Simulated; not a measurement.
**How far is this MgBeS₃ from the hull?**

Computed with DFT PBE, scalar-relativistic, plane waves, PAW. All cells share a 420 eV cutoff and Γ-centred k meshes spaced at most about 0.3 Å⁻¹ (about 0.25 or finer for metals, 2π included). No spin polarisation.

Formation energies are uncorrected and refer to the elements' standard structures at the same level.

All energies are static (0 K, no zero-point motion). The reference form of S is held partly by dispersion forces, which this level lacks.

The competitors are the elements and 8 reference phases of this chemical system (from databases or known types: BeS, MgBe, MgBe13, MgBe3, MgBeS2, MgS, MgS2, MgS3), relaxed at the same level; other known phases may be missing.

The candidate was reached from: CsYbBr3 type (Pm-3m).

```xyz
5
Lattice="4.7437 0.0000 0.0000 0.0000 4.7437 0.0000 0.0000 0.0000 4.7437" Properties=species:S:1:pos:R:3 pbc="T T T"
Mg    2.3718    2.3718    2.3718
Be    0.0000    0.0000    0.0000
S     0.0000    2.3718    2.3718
S     2.3718    2.3718    0.0000
S     2.3718    0.0000    2.3718
```

The lowest competing mixture at this composition:

```
phase      space group         source  share of atoms  ΔE_f (eV/atom)
    S                -        element          0.2000         -0.0011
  BeS  F-43m (No. 216)            COD          0.4000          -1.070
  MgS  Fm-3m (No. 225)  textbook type          0.4000          -1.444
```

The lowest database cell of S (-0.0011) lies slightly below the reference, hence the non-zero entry.

Q: What are the hull's energy here, the candidate's formation energy and its margin?

A: The hull lies at -1.006 eV/atom, the weighted sum of the last column. The candidate has 0.692 eV/atom, which is 1.70 eV/atom above it. The candidate matches no cell in the subsets of the Crystallography Open Database and the Materials Project at hand. The margin is far too high for a likely synthesis. It has the cubic perovskite type.
